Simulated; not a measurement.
A run. Input:

Input:
```yaml
crystal:
  lattice:
    - [5.0356032395, 0.0, 0.0]
    - [-2.5178016198, 4.3609603288, 0.0]
    - [0.0, 0.0, 8.1403504091]
  atoms:
    - { symbol: Sr, position: [0.0, 0.0, 0.75] }
    - { symbol: Sr, position: [0.0, 0.0, 0.25] }
    - { symbol: In, position: [0.3333333333, 0.6666666667, 0.9531675491] }
    - { symbol: In, position: [0.6666666667, 0.3333333333, 0.0468324509] }
    - { symbol: In, position: [0.6666666667, 0.3333333333, 0.4531675491] }
    - { symbol: In, position: [0.3333333333, 0.6666666667, 0.5468324509] }
kpoints:
  mp_grid: { grid: [10, 10, 5] }
  band_path:
    path:
      - [[0.0, 0.0, 0.0], [0.5, 0.0, 0.0], [0.3333333333, 0.3333333333, 0.0], [0.0, 0.0, 0.0], [0.0, 0.0, 0.5], [0.5, 0.0, 0.5], [0.3333333333, 0.3333333333, 0.5], [0.0, 0.0, 0.5]]  # Γ-M-K-Γ-A-L-H-A
      - [[0.5, 0.0, 0.5], [0.5, 0.0, 0.0]]  # L-M
      - [[0.3333333333, 0.3333333333, 0.5], [0.3333333333, 0.3333333333, 0.0]]  # H-K
    npoints: 12
hamiltonian:
  xc: r2scan
  pseudopotentials: { kind: paw }
scf:
  n_extra_bands: 12
  convergence: { dr2_threshold: 0.0000000001 }
  occupations: { method: gaussian, width: 0.1 }
checkpoint: { write: metal.run }
output:
  forces: true
  stress: true
  eigenvalues: true
  cutoff_correction: 700 eV
  dos:
    e_range: [-15.0, 12.0]
    de: 0.05
    nscf_kmesh: { grid: [14, 14, 8] }
    projected: { site_lists: { cell: [In, Sr] } }
```

Output (shortened):

```
Pseudopotential: Sr, paw, valence charge 10
Pseudopotential: In, paw, valence charge 13
Functional definition: r2SCAN
Crystal: 6 atoms, lattice volume = 178.763 Å³
Basis set: ecut = 500 eV, 4547 PW (Γ), exchange–correlation on 160×160×240 points (64 copies of the dense FFT grid, shifted against one another)
Bands: 48, of which v1, the nominal top of the filled ones, is band 36 counted from 1 (35 counted from 0)
Symmetry: 24 space group operations
Space group: P63/mmc (ITA 194), of the structure as read, at distance tolerance 5.6e-5 Å
k-points: 42 of 500
SCF iter   1: F=—  HF=-29561.136702 eV  |F-HF|=—  |Δ(HF+E_count)|=         —  Δρ=6.17e-3  dr2=6.68e-2  dr2_τ=2.81e-2  ethr=1.77e-3  ⟨swp⟩=10.9  Hψ=11800  notcnv=0  defer=13
preconditioner: auto → Kerker (q_TF=auto, 2.345 Å⁻¹)
SCF iter   2: F=—  HF=-29561.251896 eV  |F-HF|=—  |Δ(HF+E_count)|=   1.15e-1  Δρ=2.97e-3  dr2=2.45e-2  dr2_τ=5.08e-4  ethr=9.27e-5  ⟨swp⟩=2.0  Hψ=4077  notcnv=0  defer=204
preconditioner: auto → Resta (q_TF=auto, 2.345 Å⁻¹)
SCF iter   3: F=—  HF=-29561.247335 eV  |F-HF|=—  |Δ(HF+E_count)|=   4.56e-3  Δρ=6.25e-4  dr2=1.34e-3  dr2_τ=1.03e-4  ethr=3.41e-5  ⟨swp⟩=3.0  Hψ=3323  notcnv=0  defer=204
SCF iter   4: F=—  HF=-29561.247399 eV  |F-HF|=—  |Δ(HF+E_count)|=   6.48e-5  Δρ=1.42e-4  dr2=3.53e-5  dr2_τ=3.04e-6  ethr=1.86e-6  ⟨swp⟩=2.0  Hψ=3287  notcnv=0  defer=204
SCF iter   5: F=—  HF=-29561.247427 eV  |F-HF|=—  |Δ(HF+E_count)|=   2.78e-5  Δρ=3.52e-5  dr2=2.26e-6  dr2_τ=5.10e-7  ethr=4.91e-8  ⟨swp⟩=2.0  Hψ=3327  notcnv=0  defer=204
SCF iter   6: F=—  HF=-29561.247503 eV  |F-HF|=—  |Δ(HF+E_count)|=   7.60e-5  Δρ=9.36e-6  dr2=1.20e-7  dr2_τ=3.02e-8  ethr=3.13e-9  ⟨swp⟩=2.0  Hψ=3033  notcnv=0  defer=204
SCF iter   7: F=—  HF=-29561.247503 eV  |F-HF|=—  |Δ(HF+E_count)|=   4.79e-8  Δρ=1.93e-6  dr2=9.50e-9  dr2_τ=1.17e-9  ethr=1.66e-10  ⟨swp⟩=2.0  Hψ=3243  notcnv=0  defer=204
SCF iter   8: F=—  HF=-29561.247503 eV  |F-HF|=—  |Δ(HF+E_count)|=   5.70e-9  Δρ=5.46e-7  dr2=7.82e-10  dr2_τ=1.54e-11  ethr=1.32e-11  ⟨swp⟩=2.0  Hψ=3242  notcnv=0  defer=204
SCF iter   9: F=-29561.247503 eV  HF=-29561.247503 eV  |F-HF|=3.64e-12  |Δ(HF+E_count)|=  4.80e-10  Δρ=8.38e-8  dr2=1.22e-11  dr2_τ=6.60e-13  ethr=1.00e-12  ⟨swp⟩=13.5  Hψ=11518  notcnv=0
SCF 1 converged in 9 iterations: F = -29561.247503 eV  dr2 = 1.22e-11
NSCF: frozen V_eff on 111 k-points
NSCF: frozen V_eff on 120 k-points
SCF converged after 9 iterations
Free energy (F): -29561.247503 eV
Harris-Foulkes:  -29561.247503 eV  (|F-HF|=3.64e-12)
Internal energy: -29561.244425 eV  (E = F + TS)
E sigma→0 (E₀):  -29561.245964 eV
Entropy (-TS):   -0.003078 eV (-0.513 meV/atom)
Estimated correction to a cutoff of 700 eV: -0.004310 eV
Fermi energy:    9.392161 eV
--- Per-component energies (eV) ---
  E_band       = -364.726053
  E_kinetic    = 1462.920323
  E_local      = -6108.301967  (includes V_loc(G=0)·N_el)
  E_nonlocal   = 1866.653690
  E_hartree    = 2238.341471
  E_xc         = -1132.828164
  E_vxc        = -785.756140  (∫ρ·V_xc dr)
  E_paw        = -22163.260584  (= ΣΔE_a)
  E_vpaw       = -1326.260186  (= ΣTr[D̂ρ^β])
  E_aug_tail   = 0.000029  (compensation charges beyond the density's cutoff)
  E_vtau       = 49.335245  (kinetic-family band-sum trace: ∫τ·v_τ [+ j·A + Jᵃ·Aᵃ] dr)
  E_ewald      = -5728.339334
  E_core_change = 3.570110  (= ΣΔE_core)
  E_smearing   = -0.003078  (= −TS)
  E_closure    = 0.000000  (closes the sum)
  Σ components = -29561.247503   (vs F -29561.247503, Δ=0.00e0)
  [band-id]    e_kinetic+e_local+e_nonlocal+2·e_hartree+e_vxc+e_vpaw+e_augmentation_tail+e_vtau = -364.726062   (vs E_band -364.726053, Δ=-8.87e-6)
--- Forces (eV/Å), atoms counted from 1 ---
  atom   1  Sr     0.00000000     0.00000000     0.00000000
  atom   2  Sr     0.00000000     0.00000000     0.00000000
  atom   3  In     0.00000000     0.00000000    -0.00140386
  atom   4  In     0.00000000     0.00000000     0.00140386
  atom   5  In     0.00000000     0.00000000    -0.00140386
  atom   6  In     0.00000000     0.00000000     0.00140386
  max |Σ_I F_I| component: 1.62e-17 eV/Å
--- Stress (GPa, compression-positive) ---
       -0.006157       0.000000       0.000000
        0.000000      -0.006157       0.000000
        0.000000       0.000000       0.000354
  P = ⅓ Tr σ = -0.0040 GPa (-0.040 kbar)
--- Band table (eV; the first three rows and the last of 42) ---
  k-point 0: bands = ["-27.9660", "-27.9561", "-9.5377", "-9.3998", "-9.3998", "-9.3761", "-9.3761", "-9.3383", "-5.9611", "-5.9611", "-5.9590", "-5.9590", "-5.9325", "-5.9266", "-5.9266", "-5.8729", "-5.8729", "-5.7954", "-5.7538", "-5.6427", "-5.6427", …
  k-point 1: bands = ["-27.9650", "-27.9571", "-9.5192", "-9.3976", "-9.3976", "-9.3783", "-9.3783", "-9.3579", "-5.9619", "-5.9619", "-5.9610", "-5.9610", "-5.9239", "-5.9199", "-5.9199", "-5.8773", "-5.8773", "-5.8247", "-5.7237", "-5.6417", "-5.6417", …
  k-point 2: bands = ["-27.9626", "-27.9595", "-9.4702", "-9.4086", "-9.3916", "-9.3916", "-9.3843", "-9.3843", "-5.9632", "-5.9632", "-5.9631", "-5.9631", "-5.9051", "-5.9051", "-5.9000", "-5.8892", "-5.8892", "-5.8650", "-5.6812", "-5.6434", "-5.6385", …
  k-point 41: bands = ["-27.9613", "-27.9583", "-9.4616", "-9.4188", "-9.4115", "-9.4106", "-9.4049", "-9.4042", "-6.0766", "-6.0677", "-5.9767", "-5.9728", "-5.9278", "-5.9191", "-5.8477", "-5.8225", "-5.7870", "-5.7832", "-5.7499", "-5.7488", "-5.6986", …
```

Cost: very roughly 4 core-minutes on shared cores.

Space group P6_3/mmc. The workflow started from a Materials Project entry (that database holds measured and hypothetical structures alike); the Crystallography Open Database copy checked does not list it. Whether it is the stable phase at ambient conditions was not checked. Symmetry was held in the r²SCAN relaxation; its stability against distortions is not shown here. Spin–orbit coupling is left out wherever it is not named.

Potentials: the later of the program's two PAW sets.

The program is a plane-wave DFT code.
